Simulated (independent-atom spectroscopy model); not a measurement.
X-ray reflectivity of Cu / MoS₂ / LiF / In / InP

Model calculation of the specular X-ray reflectivity by Parratt recursion with Névot-Croce roughness and Henke factors; no beam divergence or background; θ is the grazing angle of incidence, not 2θ. Photon energy 17479.3 eV; layers from the top.

```tsv
layer	density (g/cm³)	thickness (nm)	roughness of its top (nm)
Cu	8.31	30.7	0.61
MoS₂	4.35	16.7	0.99
LiF	2.53	13.1	0.43
In	6.42	3.15	0.23
InP	4.81	substrate	0.63
```

```
θ (°)  log₁₀ R
 0.06    -0.01
 0.07    -0.02
 0.08    -0.02
 0.09    -0.02
  0.1    -0.03
 0.11    -0.03
 0.12    -0.03
 0.13    -0.04
 0.14    -0.05
 0.15    -0.05
 0.16    -0.07
 0.17    -0.09
 0.18    -0.15
 0.19    -0.41
  0.2    -0.87
 0.21    -0.66
 0.22    -1.29
 0.23    -1.26
 0.24    -1.44
 0.25    -1.24
 0.26    -1.24
 0.27    -2.78
 0.28    -1.58
 0.29    -1.54
  0.3    -2.03
 0.31    -1.85
 0.32    -2.28
 0.33    -2.49
 0.34    -1.93
 0.35    -2.26
 0.36    -2.37
 0.37    -2.15
 0.38    -2.95
 0.39    -2.62
  0.4    -2.11
 0.41    -2.45
 0.42    -3.31
 0.43    -2.61
 0.44    -2.91
 0.45    -3.42
```

The reflectivity stays below one half from 0.19° on. Away from its ends the grid shows 9 minima deeper than 0.02 in log₁₀ R, and log₁₀ R is -3.4 at 0.45°. Above the critical angle this step would barely resolve the fastest fringes.
